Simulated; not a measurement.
Relaxed ZrN (rock salt):

```
ZrN
1.0
    0.00000     4.58649     4.58649
    2.29325     2.29325     4.58649
    2.29325     2.29325     0.00000
N Zr
2 2
Direct
  0.00000   0.00000   0.00000
  0.50000   0.00000   0.00000
  0.00000   0.50000   0.50000
  0.50000   0.50000   0.50000
```

The atoms are displaced by Q × the pattern below (from a DFPT mode at X = (0.5, 0.5, 0.0), largest move 1; Q in Å), at fixed cell. It is one choice among 2 degenerate patterns. (q is in reciprocal vectors of the primitive cell; the cell shown is doubled to hold the pattern.)

| atom | x | y | z |
|---|---|---|---|
| N1 | 0.000 | -0.505 | 0.000 |
| N2 | 0.000 | 0.505 | 0.000 |
| Zr3 | 0.000 | 1.000 | 0.000 |
| Zr4 | 0.000 | -1.000 | 0.000 |

These are r2SCAN (plane waves to 500 eV, PAW, scalar-relativistic) values and carry that method's errors. k mesh 17×17×17 (Γ-centred), Fermi-Dirac smearing 0.05 eV. Energies are smeared free energies. With partly filled bands, energies and forces of such displacements shift with the k mesh and the smearing. The PAW data are the program's earlier set. ZrN is run without spin polarisation. ZrN was relaxed with its symmetry unable to fall. The zero of ΔE is the undisplaced structure. The last digit holds for this mesh only.

```
Q (Å)   ΔE (meV/cell)
------  -------------
-0.180          450.9
-0.150          313.8
-0.120       withheld
-0.090          113.6
-0.060           50.6
-0.030           12.7
0.000             0.0
0.030            12.7
0.060            50.6
0.090           113.6
0.120        withheld
0.150           313.8
0.180           450.9
```

### Question
Fit an even polynomial form (powers 2, 4) to the given rows and predict ΔE at Q = -0.120.

### Answer
Least squares on the 11 given rows: ΔE = (14040)·Q² + (-3942)·Q⁴, in meV/cell with Q in Å; root-mean-square residual 0.11 meV/cell. At -0.120 the fit gives 201.4 meV/cell; the calculation gives 201.4 meV/cell, the same to the digits shown. The quadratic term alone would give 202.2 meV/cell.

(A displaced cell: forces are minus the slopes of the energy, force constants its curvatures, and phonons follow from these.)
